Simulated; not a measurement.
AlBRu₃:
```
CELL_PARAMETERS angstrom
      4.05069     0.00000     0.00000
      0.00000     4.05069     0.00000
      0.00000     0.00000     4.05069
ATOMIC_POSITIONS crystal
  Al 0.00000 0.00000 0.00000
  Ru 0.00000 0.50000 0.50000
  Ru 0.50000 0.00000 0.50000
  Ru 0.50000 0.50000 0.00000
  B  0.50000 0.50000 0.50000
```

Relaxed with PBE. Special points in fractions of this cell's reciprocal vectors: Γ (0.000, 0.000, 0.000); X (0.000, 0.500, 0.000); M (0.500, 0.500, 0.000); R (0.500, 0.500, 0.500).

List the band energies nearest the Fermi level at these points for PBE (plane waves, PAW).

In eV from the Fermi level; about four levels below and three above (degenerate sets whole), none deeper than 8.9 eV; points with the same levels are listed once.

```csv
k,below,above
Γ,-0.75 -0.75 -0.75 -0.31 -0.31,1.42 1.60 1.60 1.60
X,-1.30 -0.68 -0.68 -0.43,0.10 1.60 3.50 3.50
M,-1.80 -1.80 -0.78 -0.62 -0.34,0.07 0.43 2.29 2.29
R,-1.09 -1.09 -1.09 -0.12 -0.12,1.30 1.30 1.30
```

Space group Pm-3m (cubic perovskite). The start of the workflow was typed in or built on a structure type; neither database checked (COD, Materials Project) lists it. Its standing as an ambient phase is unchecked. The cell was relaxed with PBE under the symmetry of its start; whether a distortion lowers the energy is not shown. The run is not spin-polarised. Spin–orbit coupling is left out wherever it is not named.

Potentials: the earlier of the program's two PAW sets.
